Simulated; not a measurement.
In PBEsol (plane waves, PAW), BN in the NiAs type structure (P6_3/mmc) relaxes to a = 2.483 Å, c = 4.004 Å. B has 6 nearest neighbours from 1.75 Å (octahedral). Its formation energy from the elements is 362 meV/atom, with no fitted shifts.

The Kohn–Sham gap is 1.56 eV (indirect). The valence maximum lies on the Γ–M line, 35 % of the way from Γ and the conduction minimum at K (2 equivalent valleys). The screened hybrid HSE06 puts the gap at 2.59 eV. Electrons at the band edge weigh 0.40, 0.66, 0.66 mₑ (principal values). The hole mass is 0.22, 0.72, 1.4 mₑ (principal values).

The bulk modulus is 3880 kbar. The relaxed-ion elastic constants in GPa are C11 = 708, C12 = 382, C13 = 40.0, C33 = 1160, C44 = -40.9. Perturbation theory gives ε∞ = 8.04 (xx = yy), 9.24 (zz). Born charges are B +3.55, N -3.55 e. The phonon dispersion is unstable, down to 736i cm⁻¹. Without the LO–TO term the highest mode at Γ lies at 1117 cm⁻¹.

A made-up cell: these elements were put on the sites of a structure type. Its sites differ from those of the usual phase in this space group: another stacking or structure type. The PBEsol relaxation kept the symmetry of its start. Its formation energy is positive at this level, so the cell may be metastable or incomplete. The references are the lowest solids computed at this level, not always the standard phases (solids in place of the gases).

Potentials: the later of the program's two PAW sets.
